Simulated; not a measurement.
A scan (energy against volume; even scaling of the relaxed cell, symmetry kept) gave these values. Method: r2SCAN+rVV10 (plane waves to 500 eV, PAW, scalar-relativistic).

The bulk modulus at fixed cell shape B₀ (third-order Birch-Murnaghan fit) is 76.5 GPa, the pressure derivative B₀′ (fit) is 4.1 and the equilibrium volume of the fit is 18.03 Å³/atom.

Q: Of these crystals, all scanned alike, which one is it?
A) MoS₂ (3R-MoS2 type, space group R3m)
B) SnSe (GeS type, space group Pnma)
C) hypothetical PtSe₂ (2H-MoS2 type, space group P6_3/mmc)
D) hypothetical Ta₂N (anti-CdI2 type)

A: A, MoS₂ (3R-MoS2 type, space group R3m). The others have, for the bulk modulus at fixed cell shape: Ta2N 297 GPa, SnSe 32.0 GPa, PtSe2 48.4 GPa

All were relaxed with their symmetry unable to fall. MoS2 is run without spin polarisation. PtSe2 is run without spin polarisation. PtSe2 was placed on the 2H-MoS2 prototype; in this space group it isn't among the measured cells at hand, so it is a hypothetical phase, unless it forms under other conditions; the measured ambient cells at hand have space group No. 164. Spin-orbit coupling is left out. Ta2N is run without spin polarisation. Ta2N was placed on the CdI2 prototype; in this space group it isn't among the measured cells at hand, so it is a hypothetical phase, unless it forms under other conditions. This is one of several known forms of MoS2; the measured ambient cells at hand have space group No. 194. With the shape held, the modulus is that of even scaling; a crystal free to change shape is softer.

(Under strain, the slope of the energy per volume gives the stress and its curvature an elastic modulus.)
